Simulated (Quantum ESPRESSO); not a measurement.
SiO$_{2}$: field gradients at the nuclei

```xyz
24
Lattice="7.0818 0.0000 0.0000 0.0000 7.0818 0.0000 0.0000 0.0000 7.0818" Properties=species:S:1:pos:R:3 pbc="T T T"
Si     6.9258     3.6968     3.3849
Si     3.6968     3.3849     6.9258
Si     3.3849     6.9258     3.6968
Si     0.1559     0.1559     0.1559
Si     5.0759     5.5467     1.5350
Si     5.5467     1.5350     5.0759
Si     1.5350     5.0759     5.5467
Si     2.0058     2.0058     2.0058
O      6.0963     2.3827     3.8196
O      4.5264     4.6990     0.2787
O      2.5554     1.1581     3.2621
O      0.9855     5.9236     6.8030
O      3.8196     6.0963     2.3827
O      0.2787     4.5264     4.6990
O      3.2621     2.5554     1.1581
O      6.8030     0.9855     5.9236
O      2.3827     3.8196     6.0963
O      4.6990     0.2787     4.5264
O      1.1581     3.2621     2.5554
O      5.9236     6.8030     0.9855
O      1.0795     1.0795     1.0795
O      2.4613     6.0022     4.6204
O      4.6204     2.4613     6.0022
O      6.0022     4.6204     2.4613
```
Geometry: a computed entry of the Materials Project; it was not checked against measured cells. It is SiO2 in P2₁3; whether this form has been observed was not checked. Stability against distortions was not tested. Forces on the atoms reach 0.12 eV/Å at this level.

Principal values are ordered |Vxx| ≤ |Vyy| ≤ |Vzz|, η = (Vxx − Vyy)/Vzz, and C_Q = eQVzz/h is given by its size. Cores are frozen. Against all-electron runs on small test molecules, this scheme's |Vzz| missed by −6 % on Si, −2 to +6 % on O.

Quadrupole moments taken as inputs (sizes, barn, from the tables of PySCF and pymatgen): ¹⁷O 0.0256.

### Question
What do the calculations give at each independent site (field gradients by the PAW reconstruction of the field gradient on a scalar-relativistic PBE ground state (a modified build of Quantum ESPRESSO, JTH datasets), 22.5 Ha, k-mesh 3×3×3 through Γ)?

### Answer
| site | site symmetry | Vzz (a.u.) | η_Q | ∣C_Q∣ (MHz) |
|---|---|---|---|---|
| Si1 (atoms 1, 2, 3, 4) | 3 | -0.027 | 0.00 | – |
| Si2 (atoms 5, 6, 7, 8) | 3 | 0.058 | 0.00 | – |
| O1 (atoms 9, 10, 11, 12, 13, 14, …) | 1 | 0.928 | 0.18 | 5.58 (¹⁷O) |
| O2 (atoms 21, 22, 23, 24) | 3 | 1.017 | 0.00 | 6.12 (¹⁷O) |
